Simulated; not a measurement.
In PBE+D3(BJ) (plane waves, PAW), WS$_{2}$ in the hexagonal phase (P-6m2; W on 1a, S on 2h) relaxes to a = 3.154 Å, c = 6.702 Å. W has 6 nearest neighbours from 2.41 Å (trigonal prismatic); S has 3 nearest neighbours from 2.41 Å (trigonal pyramidal). Against the elements it lies at -82 kJ/mol of atoms, with no fitted shifts.

It is gapped at this level: 1.32 eV (indirect). The valence maximum lies at A and the conduction minimum on the K–Γ line, 49 % of the way from K (6 equivalent valleys). The screened hybrid HSE06 puts the gap at 1.88 eV. Gap from PBE+D3(BJ) with spin–orbit coupling: 1.18 eV. The electron mass is 0.57, 0.62, 0.66 mₑ (principal values). The hole mass is 0.62, 1.2, 1.2 mₑ (principal values).

The bulk modulus is 39.0 GPa. The relaxed-ion elastic constants in GPa are C11 = 229, C12 = 46.3, C13 = 5.4, C33 = 45.1, C44 = -8.2. Perturbation theory gives ε∞ = 12.6 (xx = yy), 4.43 (zz). Letting the ions move raises it to ε0 = 12.7 (xx = yy), 4.43 (zz). Born charges are W -0.42, S +0.21 e. The phonon dispersion is unstable, down to 17i cm⁻¹. Without the LO–TO term the highest mode at Γ lies at 432 cm⁻¹. Bader charges are W +1.37, S -0.68 e.

The first step of the workflow began from a Materials Project structure, measured or hypothetical; the Crystallography Open Database copy checked does not list it. It is not the phase usual at ambient conditions (space group No. 194). The cell keeps a stress of up to 0.3 GPa. The cell was relaxed with PBE+D3(BJ) under the symmetry of its start. No spin polarisation was allowed. On the denser mesh and wider smearing of the elastic run this cell carries a stress of 0.3 GPa. The references are the lowest solids computed at this level, not always the standard phases. Spin–orbit coupling is left out wherever it is not named.

Potentials: the later of the program's two PAW sets.
